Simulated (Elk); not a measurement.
## Polar Kerr spectrum of ZnCo₃ (Fm-3m)

```xyz
4
Lattice="0.0000 2.8446 2.8446 2.8446 0.0000 2.8446 2.8446 2.8446 0.0000" Properties=species:S:1:pos:R:3 pbc="T T T"
Zn    0.0000    0.0000    0.0000
Co    1.4223    1.4223    1.4223
Co    4.2669    4.2669    4.2669
Co    2.8446    2.8446    2.8446
```

The source of the geometry is a structure from the Materials Project; atoms and cell stay fixed.

Functional, mesh and filling: LDA, 7×7×7 k mesh, Fermi–Dirac smearing of 0.05 eV. Elk is version 11.2.3 with local patches, all-electron APW+lo. Site moments are integrated in spheres about the atoms. Seed fields start moments on Co2↑, Co3↑, Co4↑.

Spin–orbit coupling is on, with moments along z. The ground state is converged again, to looser thresholds, on a 10×10×10 mesh, where the moments are read and the optical conductivity of independent particles is summed with a Lorentzian width of 0.2 eV and a Drude term of the same width. θ + iε = −σxy/(σxx √(1 + 4πiσxx/ω)) for light along z, polarised along x, and the spin magnetisation along +z, which has the majority spins' angular momentum along −z.

```tsv
ħω (eV)	rotation θ (°)	ellipticity ε (°)	Re σxx (10¹⁵ s⁻¹)	ω Im σxy (10³⁰ s⁻²)
0.30	-0.002	+0.041	8.33	+0.005
0.50	-0.012	+0.079	6.38	+0.013
0.70	-0.026	+0.115	6.24	-0.003
0.90	-0.057	+0.172	6.61	-0.002
1.10	-0.159	+0.213	6.87	+0.158
1.30	-0.244	+0.151	6.26	+0.364
1.50	-0.280	+0.118	5.73	+0.409
1.70	-0.321	+0.038	5.66	+0.504
1.90	-0.294	-0.019	5.33	+0.468
2.10	-0.277	-0.039	5.03	+0.434
2.29	-0.296	-0.073	4.72	+0.446
2.49	-0.253	-0.121	4.33	+0.343
2.69	-0.221	-0.113	3.97	+0.273
2.89	-0.230	-0.079	3.69	+0.270
3.09	-0.281	-0.118	3.53	+0.314
3.29	-0.311	-0.171	3.51	+0.352
3.49	-0.291	-0.279	3.54	+0.349
3.69	-0.227	-0.364	3.40	+0.282
3.89	-0.076	-0.402	3.51	+0.178
4.09	+0.042	-0.332	3.78	+0.066
4.29	+0.044	-0.226	3.83	+0.016
4.49	+0.030	-0.213	3.85	+0.030
4.69	+0.049	-0.220	3.87	+0.005
4.89	+0.082	-0.151	3.87	-0.072
5.09	+0.027	-0.169	3.69	+0.002
5.29	+0.110	-0.164	3.63	-0.104
5.49	+0.081	-0.127	3.57	-0.071
5.69	+0.150	-0.129	3.62	-0.159
5.89	+0.141	+0.003	3.60	-0.191
6.09	+0.054	-0.001	3.64	-0.073
6.29	+0.034	-0.029	3.60	-0.037
6.49	+0.060	-0.019	3.52	-0.072
6.68	+0.038	-0.031	3.61	-0.034
6.88	+0.080	-0.026	3.84	-0.095
```

Task: What spin and orbital moments go with this spectrum?

Result: Site moments (μB): Zn1 -0.03, Co2 1.31, Co3 1.31, Co4 1.80. Cell moment 4.24 μB. Orbital moments in the spheres (μB, signed like the spin moments): Zn1 0.000, Co2 +0.060, Co3 +0.060, Co4 +0.086.

Elk makes no search for lower states. An unnamed-code run of the same cell ends with similar spin moments, but no second code checked the orbital moments or the optical spectrum, which moves with the basis, the empty states and the mesh. These are results for the start and cell typed. The real compound can order otherwise, in a larger cell, or not at all, since semilocal functionals at zero temperature often overstate magnetism.

The Elk run behind this (4 atoms in its input) needed 9.1 min of wall time on 2 threads of Intel Xeon 6975P-C (Granite Rapids). Command: `OMP_NUM_THREADS=2 elk`. The host was shared with other jobs.
